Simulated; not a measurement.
Computed with an electronic-structure code (plane waves, PAW, 600 eV cutoff): PBE, scalar-relativistic, no spin polarisation, 10×10×10 k-mesh, Gaussian smearing of 0.05 eV. The datasets are the program's generated set soft_2.

The calculation on XP, where X is one element, gave:

```yaml
Space_group: P-6m2 (No. 187)
Conventional_cell: a = 4.280 Å, b = 4.280 Å, c = 3.912 Å, α = 90.00°, β = 90.00°, γ = 120.00°
Volume: 31.02 Å³/atom
Band_gap: zero (semimetal)
Density_of_states_at_the_Fermi_level: about 0 states/(eV·atom) (so small a value isn't resolved on this mesh)
Bader_charges: X 1.71; P -1.71 e
f_electrons_orthogonalised_atomic_orbitals: X 0.47
Formation_energy_from_the_elements_0_K_uncorrected: -1.24 eV/atom
Bulk_modulus_Birch–Murnaghan: 59 GPa
Pressure_derivative_B0′: 4.0
```

Sites: X on 1a, P on 1f.

Which element is X?
A. Th
B. Fr
C. Ac
D. Pa

C. X is Ac, so the compound is AcP.

The start was a prototype's sites filled with these elements, not a measured cell.

Scalar-relativistic only: spin–orbit splittings of the heavy atoms' levels are missing.

Wall time of the runs with 2 atoms in the input, where recorded: PBE fixed-volume relaxation (7 runs), 94 s to 1.7 min each; PBE single point, 1.7 min. They ran on 2 threads (processor not recorded). Each time covers all that its run computed. The program was a development build.
